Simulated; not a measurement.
# Which starts lead to the lowest La₄LuF₃ cell?

Theory: DFT PBE, scalar-relativistic, plane waves, PAW. The screen uses 420 eV, coarse Γ-centred meshes (up to 0.6 Å⁻¹ on the start cell), Gaussian smearing of 0.2 eV, tolerances of 0.08 eV/Å and 0.8 GPa and 16 steps at most, with the symmetry of each start kept. No spin polarisation. Energies are free energies per atom, good to about 0.1 eV/atom between metallic cells, end volumes are rough, and groups of ends are read at 0.1 Å.

The candidates are structure types from databases with the species swapped, cells proposed by chemical analogy and random cells on Wyckoff sites, with guessed sizes.

```csv
#,made from,sites,V start (Å³/atom)
1,Ca3CdO4 cell (Cmmm),"La 4i, 4h; Lu 2a; F 2b, 4f",18.8
2,random sites (P6mm),"La 3c, 1a; Lu 1a; F 3c",26.3
3,CsZn4P3 cell (P4/mmm),"La 4i; Lu 1b; F 2h, 1a",23.0
4,In3GaTe4 cell (I-42m),"La 8i; Lu 2a; F 4c, 2b",25.4
5,random sites (Pm-3m),"La 1a, 3d; Lu 1b; F 3c",22.9
6,Y4SiS3 cell (I4/mmm),"La 4e, 4c; Lu 2a; F 2b, 4d",22.3
7,random sites (P6/mmm),"La 2d, 2c; Lu 1b; F 3f",21.8
8,random sites (P6/mmm),"La 4h; Lu 1a; F 1b, 2c",26.1
9,random sites (P6/mmm),La 4h; Lu 1a; F 3g,27.3
10,random sites (P6/mmm),"La 4h; Lu 1a; F 2d, 1b",27.8
11,random sites (P6mm),"La 3c, 1a; Lu 1a; F 1a, 2b",23.0
12,Ca3CdO4 cell (P4/mmm),"La 2g, 1c, 1d; Lu 1a; F 2h, 1b",18.8
13,random sites (I-43m),La 8c; Lu 2a; F 6b,24.4
14,random sites (F-43m),"La 16e; Lu 4b; F 4c, 4a, 4d",27.0
15,Zn3CdO4 cell (P3m1),"La 1a, 1a, 1b, 1b; Lu 1a; F 1a, 1b, 1b",23.6
16,proposed by analogy (P-3m1),"La 2d, 2d; Lu 1a; F 2c, 1b",21.6
17,random sites (P4/mmm),"La 4i; Lu 1a; F 2g, 1d",22.7
18,random sites (P6/mmm),"La 4h; Lu 1b; F 2c, 1a",23.3
19,proposed by analogy (I4/mcm),"La 16l; Lu 4c; F 8h, 4a",21.7
20,BaSr3O4 cell (Pm-3m),"La 3c, 1a; Lu 1b; F 3d",20.9
21,random sites (I4/mmm),"La 8i; Lu 2a; F 4e, 2b",27.1
22,proposed by analogy (I4/mmm),"La 4e, 4e; Lu 2a; F 4d, 2b",21.7
23,random sites (I4/mmm),"La 8h; Lu 2b; F 4e, 2a",26.6
24,proposed by analogy (I4/mcm),"La 16k; Lu 4b; F 4a, 8h",21.7
25,TlIn3Se4 cell (I422),"La 8j; Lu 2a; F 4c, 2b",24.3
```

Question: Rank the ends, and say which starts fall together.

Answer: The lowest end, though stopped early, has space group P3m1 (No. 156) and 27.1 Å³/atom; only candidate 15 reaches it. The lowest start before relaxing, candidate 16, ends close behind. 2 other ends lie within 0.1 eV/atom of it, so the top isn't resolved yet.

| # | E start (eV/atom) | E end (eV/atom) | end group | V end (Å³/atom) | finished | same end as |
| --- | --- | --- | --- | --- | --- | --- |
| 15 | 0.43 | 0.00 | P3m1 | 27.1 | stopped early | - |
| 16 | 0.08 | 0.00 | P-3m1 | 23.9 | yes | - |
| 22 | 0.53 | 0.01 | I4/mmm | 26.1 | yes | - |
| 9 | 1.83 | 0.13 | P6/mmm | 29.2 | yes | - |
| 25 | 0.41 | 0.19 | I422 | 25.9 | yes | - |
| 19 | 0.60 | 0.24 | I4/mcm | 23.0 | stopped early | - |
| 1 | 0.63 | 0.26 | Cmmm | 24.0 | yes | - |
| 6 | 0.40 | 0.33 | I4/mmm | 24.0 | yes | - |
| 12 | 0.62 | 0.34 | P4/mmm | 24.4 | yes | - |
| 24 | 0.72 | 0.36 | I4/mcm | 23.5 | stopped early | - |
| 20 | 0.43 | 0.37 | Pm-3m | 23.7 | yes | - |
| 4 | 0.85 | 0.37 | I-42m | 25.9 | yes | - |
| 3 | 0.82 | 0.39 | P4/mmm | 27.7 | stopped early | - |
| 2 | 0.85 | 0.43 | P6/mmm | 29.3 | yes | - |
| 10 | 1.65 | 0.44 | P6/mmm | 29.0 | yes | - |
| 18 | 0.97 | 0.44 | P6/mmm | 29.0 | yes | 10 |
| 5 | 0.48 | 0.47 | Pm-3m | 23.8 | yes | - |
| 17 | 0.84 | 0.49 | P4/mmm | 25.8 | yes | - |
| 11 | 2.84 | 0.59 | P6mm | 31.8 | stopped early | - |
| 7 | 3.45 | 0.60 | P6/mmm | 47.6 | stopped early | - |
| 13 | 0.69 | 0.68 | I-43m | 24.5 | yes | - |
| 8 | 1.85 | 0.75 | P6/mmm | 25.3 | yes | - |
| 23 | 3.01 | 0.84 | I4/mmm | 36.2 | yes | - |
| 14 | 2.91 | 0.99 | F-43m | 39.0 | yes | - |
| 21 | 4.61 | 1.52 | I4/mmm | 46.9 | yes | - |

Energies count from the lowest end; groups are read at 0.1 Å. Cells stopped early, at the step cap or the time limit, are upper bounds. Ends are matched loosely, so a merged end can be a slightly distorted copy, and ends listed apart can be strained forms of one structure.

A magnetic state wasn't ruled out in cells without spin, among them P6/mmm. The runs shown took about 170 CPU minutes on Intel(R) Xeon(R) Processor @ 2.50GHz (Skylake/Cascade Lake), a shared host. Some types were kept out of the candidates beforehand, so the set may lack a known form.
